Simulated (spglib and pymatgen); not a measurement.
Here is the system:

```cif
data_Ge4Ni4
_chemical_formula_sum 'Ni4 Ge4'
_space_group_name_H-M_alt 'P 1'
_space_group_IT_number 1
_cell_length_a 5.32965
_cell_length_b 3.45092
_cell_length_c 5.77073
_cell_angle_alpha 90.000
_cell_angle_beta 90.000
_cell_angle_gamma 90.000
loop_
_space_group_symop_operation_xyz
  'x, y, z'
loop_
_atom_site_label
_atom_site_type_symbol
_atom_site_fract_x
_atom_site_fract_y
_atom_site_fract_z
_atom_site_occupancy
Ni1 Ni 0.50554 0.25000 0.69073 1
Ni2 Ni 0.49446 0.75000 0.30927 1
Ni3 Ni 0.99446 0.75000 0.19073 1
Ni4 Ni 0.00554 0.25000 0.80927 1
Ge1 Ge 0.68966 0.25000 0.08698 1
Ge2 Ge 0.31034 0.75000 0.91302 1
Ge3 Ge 0.81034 0.75000 0.58698 1
Ge4 Ge 0.18966 0.25000 0.41302 1
```

Problem. Find the space group, the conventional cell and the occupied Wyckoff positions.

Solution. Orthorhombic, point group mmm, Pearson symbol oP8; the primitive cell holds 8 atoms. Sites, in one of the equivalent choices of origin:

Space group Pnma (No. 62); a = 5.330 Å, b = 3.451 Å, c = 5.771 Å, α = β = γ = 90.00°

```json
[
 {"atom": "Ni", "site": "4c", "symmetry": ".m.", "x": "0.0055", "y": "0.2500", "z": "0.8093"},
 {"atom": "Ge", "site": "4c", "symmetry": ".m.", "x": "0.1897", "y": "0.2500", "z": "0.4130"}
]
```

Structure: Materials Project mp-1099, relaxed with DFT. By spglib and pymatgen, symprec 0.01 Å.
